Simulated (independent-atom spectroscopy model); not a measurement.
# X-ray reflectivity of MgF₂ / CuO / GaAs / MgO

Calculated: specular X-ray reflectivity by Parratt recursion with Névot-Croce roughness and Henke factors; no beam divergence or background; θ is the grazing angle of incidence, not 2θ. Photon energy 6930.3 eV; layers from the top.

```csv
layer,density (g/cm³),thickness (nm),roughness of its top (nm)
MgF₂,2.97,4.53,0.31
CuO,6.25,4.96,0.5
GaAs,4.84,51.5,0.8
MgO,3.58,substrate,0.54
```

```tsv
θ (°)	log₁₀ R
0.07	0.00
0.09	0.00
0.11	0.00
0.13	-0.01
0.15	-0.01
0.17	-0.01
0.19	-0.01
0.21	-0.01
0.23	-0.01
0.25	-0.02
0.27	-0.02
0.29	-0.02
0.31	-0.03
0.33	-0.05
0.35	-0.19
0.37	-0.35
0.39	-0.60
0.41	-0.65
0.43	-0.90
0.45	-1.01
0.47	-1.12
0.49	-1.41
0.51	-1.53
0.53	-1.61
0.55	-1.91
0.57	-2.23
0.59	-2.25
0.61	-2.37
0.63	-2.71
0.65	-3.05
0.67	-2.88
0.69	-2.68
0.71	-2.69
0.73	-2.85
0.75	-2.79
0.77	-2.59
0.79	-2.58
0.81	-2.71
0.83	-2.74
0.85	-2.63
```

The reflectivity stays below one half from 0.37° on. Away from its ends the grid shows 3 minima deeper than 0.02 in log₁₀ R, and log₁₀ R is -2.6 at 0.85°.
